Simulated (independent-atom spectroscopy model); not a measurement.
Simulated survey. Each area is atoms × Dirac-Hartree-Slater cross section × dipole angular factor (unpolarised light) × TPP-2M mean free path, with flat transmission and tabulated elemental binding energies, so there are no chemical shifts. The TPP-2M gap parameter is set to 0, which shortens the paths if the solid is an insulator. At this photon energy non-dipole terms are ignored and TPP-2M is extrapolated. Listed are full shells bound by more than 14 eV, with kinetic energy above 150 eV and area above 1 % of the strongest (a doublet is listed only if both partners pass the cuts on binding and kinetic energy, and then whole if its stronger partner passes 1 %); Auger lines and the 2s levels of N, O and F are left out, and shallow levels are bands in real solids. Conditions: photon energy 9251.7 eV, 54.7° between source and analyser; density 5.098 g/cm³.

**Question.** Which composition gives this spectrum?

| binding energy (eV) | relative intensity |
| --- | --- |
| 20.0 | 2.7 |
| 36.0 | 1.4 |
| 51.7 | 2.1 |
| 65.3 | 1.3 |
| 101.7 | 1.4 |
| 117.8 | 2.7 |
| 142.6 | 8.0 |
| 149.7 | 2.5 |
| 271.0 | 11.7 |
| 286.0 | 7.0 |
| 314.6 | 7.6 |
| 331.6 | 5.8 |
| 378.6 | 7.7 |
| 519.4 | 12.2 |
| 609.1 | 7.2 |
| 725.4 | 6.3 |
| 1189.6 | 21.3 |
| 1221.9 | 15.9 |
| 1544.0 | 47.8 |
| 1559.0 | 37.0 |
| 1688.0 | 27.7 |
| 1839.0 | 32.1 |
| 1881.0 | 26.9 |
| 2122.0 | 31.3 |
| 2202.0 | 23.7 |
| 2645.0 | 41.9 |
| 3027.0 | 23.0 |
| 3296.0 | 17.3 |
| 7243.0 | 100.0 |
| 7930.0 | 43.0 |
| 8376.0 | 19.7 |

In this model the signal per atom, relative to the largest, is 1.00 for the peak at 7243.0, 0.837 for the peak at 2645.0, 0.123 for the peak at 1559.0, 0.160 for the peak at 1839.0.

A. Gd₂Al₄Si₄Pt
B. Gd₂Al₆Si₄Pt
C. Gd₂Al₁₂Si₆Pt₃
D. Gd₂Al₃Si₃Pt

**Answer.** B. Assignments: 20.0 Gd 5p, 36.0 Gd 5s, 51.7 Pt 5p3/2, 65.3 Pt 5p1/2, 101.7 Pt 5s, 117.8 Al 2s, 142.6 Gd 4d, 149.7 Si 2s, 271.0 Gd 4p3/2, 286.0 Gd 4p1/2, 314.6 Pt 4d5/2, 331.6 Pt 4d3/2, 378.6 Gd 4s, 519.4 Pt 4p3/2, 609.1 Pt 4p1/2, 725.4 Pt 4s, 1189.6 Gd 3d5/2, 1221.9 Gd 3d3/2, 1544.0 Gd 3p3/2, 1559.0 Al 1s, 1688.0 Gd 3p1/2, 1839.0 Si 1s, 1881.0 Gd 3s, 2122.0 Pt 3d5/2, 2202.0 Pt 3d3/2, 2645.0 Pt 3p3/2, 3027.0 Pt 3p1/2, 3296.0 Pt 3s, 7243.0 Gd 2p3/2, 7930.0 Gd 2p1/2, 8376.0 Gd 2s. Intensity over signal per atom gives Gd 100.0/1.00 ≈ 100, Pt 41.9/0.837 ≈ 50, Al 37.0/0.123 ≈ 300, Si 32.1/0.160 ≈ 200, in the ratio 2 : 1 : 6 : 4.
